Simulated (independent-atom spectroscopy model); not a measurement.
Simulated microprobe data: single-scattering Monte Carlo (8000 tracks, Dirac elastic cross sections, Joy-Luo stopping), k-ratios against notional pure-element standards, absorption on the way out, no fluorescence or Coster-Kronig feeding. H to Be give no line.

Q: At 10 keV and take-off angle 40° a compound of density 7.678 g/cm³ gives the k-ratios Te Lα 0.214, Pb Mα 0.683, S Kα 0.0743. It holds only these elements. What is its simplest formula?

A: The composition follows by iterating the matrix correction: TePb₂S, with mass fractions Te 22.2 %, Pb 72.2 %, S 5.6 %. The matrix corrections, mass fraction over k-ratio, are Te 1.04, Pb 1.06, S 0.75; the escaping fractions of the generated X-rays are Te 0.88, Pb 0.88, S 0.87.

Run: 0.23 s of CPU time on 1 thread of Intel(R) Xeon(R) Processor @ 2.60GHz (shared host), peak memory 0.87 GiB. The time includes the standards where they had not yet been cached.
